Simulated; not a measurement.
Here is the system:

LaN:
```
CELL_PARAMETERS angstrom
      0.00000     2.65265     2.65265
      2.65265     0.00000     2.65265
      2.65265     2.65265     0.00000
ATOMIC_POSITIONS crystal
  La 0.00000 0.00000 0.00000
  N  0.50000 0.50000 0.50000
```

This is the r²SCAN-relaxed structure.

Q: All from the unnamed program at the r²SCAN level (PAW), unless another level is named. Estimate the band gap.

A: 0.20 eV (direct).

Q: And the HSE06 gap on the r²SCAN cell?

A: 0.79 eV.

Q: And the formation energy from the elements (no fitted shifts)?

A: -1.51 eV/atom.

Space group Fm-3m (rock salt). The start of the workflow was typed in or built on a structure type; the Crystallography Open Database files this formula in space group No. 225, but the cells were not matched. Its standing as an ambient phase is unchecked. The cell was relaxed with r²SCAN under the symmetry of its start; its stability against distortions is not shown here. The references are the lowest solids computed at this level, not always the standard phases (solids in place of the gases). Scalar-relativistic: spin–orbit coupling is off unless named, which matters more the heavier the elements.

Potentials: the later of the program's two PAW sets.
